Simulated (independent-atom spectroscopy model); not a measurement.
## X-ray reflectivity of GaP / Nb / TiN / MgO

Model calculation of the specular X-ray reflectivity by Parratt recursion with Névot-Croce roughness and Henke factors; no beam divergence or background; θ is the grazing angle of incidence, not 2θ. Photon energy 17479.3 eV; layers from the top.

| layer | density (g/cm³) | thickness (nm) | roughness of its top (nm) |
| --- | --- | --- | --- |
| GaP | 3.67 | 12 | 0.17 |
| Nb | 8.47 | 13.3 | 0.37 |
| TiN | 4.49 | 6.52 | 0.57 |
| MgO | 3.58 | substrate | 0.9 |

| θ (°) | log₁₀ R |
| --- | --- |
| 0.06 | -0.02 |
| 0.07 | -0.02 |
| 0.08 | -0.03 |
| 0.09 | -0.03 |
| 0.1 | -0.04 |
| 0.11 | -0.05 |
| 0.12 | -0.06 |
| 0.13 | -0.08 |
| 0.14 | -0.12 |
| 0.15 | -0.19 |
| 0.16 | -0.29 |
| 0.17 | -0.36 |
| 0.18 | -0.38 |
| 0.19 | -0.47 |
| 0.2 | -0.66 |
| 0.21 | -0.97 |
| 0.22 | -1.43 |
| 0.23 | -1.92 |
| 0.24 | -1.97 |
| 0.25 | -1.86 |
| 0.26 | -1.90 |
| 0.27 | -2.08 |
| 0.28 | -2.34 |
| 0.29 | -2.36 |
| 0.3 | -2.17 |
| 0.31 | -2.04 |
| 0.32 | -2.05 |
| 0.33 | -2.18 |
| 0.34 | -2.44 |
| 0.35 | -2.77 |
| 0.36 | -2.79 |
| 0.37 | -2.57 |
| 0.38 | -2.43 |
| 0.39 | -2.42 |
| 0.4 | -2.52 |
| 0.41 | -2.75 |
| 0.42 | -3.12 |
| 0.43 | -3.62 |
| 0.44 | -3.71 |
| 0.45 | -3.42 |
| 0.46 | -3.26 |
| 0.47 | -3.23 |
| 0.48 | -3.29 |
| 0.49 | -3.39 |
| 0.5 | -3.41 |
| 0.51 | -3.32 |
| 0.52 | -3.19 |
| 0.53 | -3.10 |
| 0.54 | -3.07 |
| 0.55 | -3.11 |
| 0.56 | -3.25 |
| 0.57 | -3.51 |
| 0.58 | -3.95 |
| 0.59 | -4.76 |
| 0.6 | -4.76 |
| 0.61 | -4.23 |
| 0.62 | -4.05 |
| 0.63 | -4.06 |
| 0.64 | -4.17 |
| 0.65 | -4.18 |

The reflectivity stays below one half from 0.17° on. Away from its ends the grid shows 6 minima deeper than 0.02 in log₁₀ R, and log₁₀ R is -4.2 at 0.65°.
